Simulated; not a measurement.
SiTe:
```
SiTe
1.0
    4.91780     0.00000     0.00000
    0.00000     4.91780     0.00000
    0.00000     0.00000     3.93366
Si Te
2 2
Cartesian
  0.00000   2.45890   1.30111
  2.45890   0.00000   2.63256
  2.45890   2.45890   0.00000
  0.00000   0.00000   0.00000
```

Relaxed with LDA. Special points in fractions of this cell's reciprocal vectors: Γ (0.000, 0.000, 0.000); X (0.000, 0.500, 0.000); M (0.500, 0.500, 0.000); Z (0.000, 0.000, 0.500); R (0.000, 0.500, 0.500); A (0.500, 0.500, 0.500).

Problem. List the band energies nearest the Fermi level at these points for plane-wave PAW LDA.

Solution. In eV from the Fermi level; about four levels below and three above (degenerate sets whole), none deeper than 8.9 eV; points with the same levels are listed once.

```tsv
k	below	above
Γ	-1.99 -1.97 -1.97 -0.03	0.44 2.47 3.39
X	-2.00 -2.00 -0.67 -0.67	1.48 1.48 3.70 3.70
M	-1.88 -1.88 -0.60 -0.60	0.28 0.28 0.93 0.93
Z	-2.92 -2.54 -2.13 -2.13	0.52 0.52 1.07
R	-3.62 -3.62 -1.62 -1.62	0.65 0.65 2.47 2.47
A	-5.25 -5.25 -4.45 -4.45	0.80 0.80 3.16 3.16
```

Space group P4/nmm. The start of the workflow was typed in or built on a structure type; neither database checked (COD, Materials Project) lists it. Its standing as an ambient phase is unchecked. The LDA relaxation kept the symmetry of its start; its stability against distortions is not shown here. The volume moved by -20 % from the start of the relaxation. Its formation energy is positive at this level, so the cell may be metastable or incomplete. The start was a layered cell of the SnO type; its layers moved close together in the relaxation (c from 5.80 to 3.93 Å), without a dispersion correction. The relaxed cell is a metal at this level, though the levels at the special points alone suggest a gap. Spin–orbit coupling is left out wherever it is not named.

Potentials: the later of the program's two PAW sets.
